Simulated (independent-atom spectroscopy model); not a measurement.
# Angle-resolved photoemission from 4.5 nm Pd on MgO

Simulated: angle-resolved photoelectron peak ratio of a uniform film on a substrate, with effective attenuation lengths from TPP-2M inelastic mean free paths (nominal band gaps) corrected for elastic scattering by the single-scattering albedo, Dirac-Hartree-Slater cross sections, magic-angle geometry in the dipole approximation. Angles are from the surface normal. Film Pd (11.66 g/cm³) on MgO (3.58 g/cm³), photon energy 9251.7 eV, peaks Pd 2p3/2 (film) and Mg 1s (substrate).

Attenuation lengths: 5.23 nm for the film peak in the film, 6.65 nm for the substrate peak in the film and 12.8 nm in the substrate.

The ratio is R = R∞·[1 − exp(−d/(L_f cos θ))]/exp(−d/(L_s cos θ)), with L_f and L_s the first two lengths and R∞ = 4.290 the ratio of the bulk signals, which holds the third.

| emission angle (°) | film/substrate ratio |
| --- | --- |
| 0 | 4.87 |
| 10 | 4.97 |
| 20 | 5.28 |
| 30 | 5.90 |
| 40 | 7.00 |
| 45 | 7.86 |
| 50 | 9.06 |
| 55 | 10.8 |
